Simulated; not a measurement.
NaF (rock salt, space group No. 225) under volume change, plane-wave PAW HSE06, scaled uniformly.

| V (Å³/atom) | E − E(relaxed) (meV/atom) | P (GPa) | gap on the k-mesh (eV) |
|---|---|---|---|
| 11.345 | [?] | [?] | [?] |
| 11.719 | 7.8 | 3.54 | 8.85 |
| 12.093 | 1.9 | 1.64 | 8.65 |
| 12.467 | 0.0 | 0.02 | 8.47 |
| 12.841 | 1.6 | -1.34 | 8.29 |
| 13.216 | [?] | [?] | [?] |
| 13.590 | 13.1 | -3.47 | 7.98 |

Task: Complete the blanks.

Result: 
- 13.216, E − E(relaxed) (meV/atom): 6.1
- 13.216, P (GPa): -2.49
- 13.216, gap on the k-mesh (eV): 8.13
- 11.345, E − E(relaxed) (meV/atom): 18.7
- 11.345, P (GPa): 5.81
- 11.345, gap on the k-mesh (eV): 9.06

Task: What does a third-order Birch–Murnaghan fit give for V₀, B₀ and B′?

Result: V₀ = 12.47 Å³/atom, B₀ = 49.2 GPa, B′ = 4.6.

Task: How does the gap respond to pressure near equilibrium?

Result: dE_g/d ln V ≈ -6.0 eV, so dE_g/dP = −(dE_g/d ln V)/B₀ ≈ 120 meV/GPa (for the gap sampled on this mesh).

Space group Fm-3m (rock salt). The HSE06 relaxation kept the symmetry of its start.

Potentials: the later of the program's two PAW sets.
